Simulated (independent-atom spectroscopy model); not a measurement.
**X-ray reflectivity of Nb / InP**

Calculated: specular X-ray reflectivity by Parratt recursion with Névot-Croce roughness and Henke factors; no beam divergence or background; θ is the grazing angle of incidence, not 2θ. Photon energy 10000 eV; layers from the top.

```
layer  density (g/cm³)  thickness (nm)  roughness of its top (nm)
   Nb             7.41            23.8                       0.24
  InP             4.81       substrate                       0.55
```

(θ (°), log₁₀ R): (0.080, -0.01), (0.110, -0.01), (0.140, -0.02), (0.170, -0.03), (0.200, -0.03), (0.230, -0.04), (0.260, -0.07), (0.290, -0.15), (0.320, -0.72), (0.350, -0.99), (0.380, -1.07), (0.410, -1.70), (0.440, -1.73), (0.470, -1.59), (0.500, -1.84), (0.530, -2.35), (0.560, -2.26), (0.590, -2.09), (0.620, -2.25), (0.650, -2.67), (0.680, -2.79), (0.710, -2.55), (0.740, -2.55), (0.770, -2.82), (0.800, -3.17), (0.830, -3.03), (0.860, -2.88), (0.890, -2.97), (0.920, -3.28), (0.950, -3.46), (0.980, -3.27), (1.010, -3.19), (1.040, -3.33), (1.070, -3.63), (1.100, -3.69), (1.130, -3.51), (1.160, -3.48), (1.190, -3.65), (1.220, -3.91), (1.250, -3.89), (1.280, -3.75), (1.310, -3.75), (1.340, -3.93), (1.370, -4.13), (1.400, -4.09), (1.430, -3.98), (1.460, -4.01), (1.490, -4.18), (1.520, -4.33), (1.550, -4.27), (1.580, -4.19), (1.610, -4.24), (1.640, -4.40), (1.670, -4.51), (1.700, -4.46), (1.730, -4.40), (1.760, -4.46), (1.790, -4.60), (1.820, -4.68), (1.850, -4.64)

The reflectivity stays below one half from 0.32° on. Away from its ends the grid shows 11 minima deeper than 0.02 in log₁₀ R, and log₁₀ R is -4.6 at 1.85°.
